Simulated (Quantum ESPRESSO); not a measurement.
Quadrupole interaction in CsPbBr3 (changed cell)

```
CELL_PARAMETERS angstrom
      5.88914     0.00000     0.00000
      0.00000     5.88914     0.00000
      0.00000     0.00000     6.06760
ATOMIC_POSITIONS crystal
  Cs 0.00000 0.00000 0.00000
  Pb 0.50000 0.50000 0.50000
  Br 0.50000 0.50000 0.00000
  Br 0.00000 0.50000 0.50000
  Br 0.50000 0.00000 0.50000
```
The cell was made here from a computed Materials Project entry: strained by +2 % along the cube axis and by -1 % across it, atoms relaxed (PBE without dispersion, pw.x of a modified build of Quantum ESPRESSO, symmetry kept). The parent is CsPbBr3 in Pm-3m. Stability against distortions was not tested.

Computed: field gradients by the PAW reconstruction of the field gradient on a scalar-relativistic PBE ground state (Quantum ESPRESSO, JTH datasets), 20 Ha, k-mesh 4×4×4 through Γ.

```json
[
 {"site": "Cs (atom 1)", "site symmetry": "4/mmm", "Vzz (10²¹ V/m²)": "0.19", "η_Q": "0.00", "∣C_Q∣ (MHz)": "0.016 (¹³³Cs)"},
 {"site": "Pb (atom 2)", "site symmetry": "4/mmm", "Vzz (10²¹ V/m²)": "6.41", "η_Q": "0.00", "∣C_Q∣ (MHz)": "–"},
 {"site": "Br1 (atom 3)", "site symmetry": "4/mmm", "Vzz (10²¹ V/m²)": "19.50", "η_Q": "0.00", "∣C_Q∣ (MHz)": "148 (⁷⁹Br)"},
 {"site": "Br2 (atoms 4, 5)", "site symmetry": "mmm", "Vzz (10²¹ V/m²)": "19.30", "η_Q": "0.06", "∣C_Q∣ (MHz)": "146 (⁷⁹Br)"}
]
```

Quadrupole moments taken as inputs (sizes, barn, from the tables of PySCF and pymatgen): ¹³³Cs 0.00343, ⁷⁹Br 0.313.

Convention: |Vzz| is the largest principal value, η_Q = (Vxx − Vyy)/Vzz, |C_Q| = |eQVzz/h|. Cores are frozen. Against all-electron runs on small test molecules, this scheme's |Vzz| missed by −5 % on Br. Cs, Pb had no test against all-electron runs. Spin–orbit coupling is left out, a limit on Cs, Pb.
